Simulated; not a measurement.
Here is the system:

Al$_{4}$C$_{3}$:
Space group R-3m, hexagonal axes (No. 166); a = 3.3547 Å, b = 3.3547 Å, c = 25.1224 Å, α = 90.00°, β = 90.00°, γ = 120.00°

| atom | site | symmetry | x | y | z |
|---|---|---|---|---|---|
| Al | 6c | 3m | 0.0000 | 0.0000 | 0.1299 |
| Al | 6c | 3m | 0.0000 | 0.0000 | 0.2935 |
| C | 6c | 3m | 0.0000 | 0.0000 | 0.2168 |
| C | 3a | -3m | 0.0000 | 0.0000 | 0.0000 |
(The calculation used a cell of 7 atoms; values per cell refer to that cell.)

This is the PBE-relaxed structure.

### Question
All from PBE (plane waves, PAW), unless another level is named. Predict the smallest direct gap on the standard path.

### Answer
2.00 eV.

### Question
And the formation energy from the elements (no fitted shifts)?

### Answer
-89 meV/atom.

### Question
Predict the band gap.

### Answer
1.33 eV (indirect).

### Question
Predict the conduction-band minimum.

### Answer
at L (3 equivalent valleys).

### Question
Predict the valence-band maximum.

### Answer
at Γ.

The first step of the workflow began from a Materials Project structure, measured or hypothetical; the Crystallography Open Database files this formula in space group No. 166, but the cells were not matched. Whether it is the stable phase at ambient conditions was not checked. The cell was relaxed with PBE under the symmetry of its start; whether a distortion lowers the energy is not shown. The references are the lowest solids computed at this level, not always the standard phases.

Potentials: the later of the program's two PAW sets.
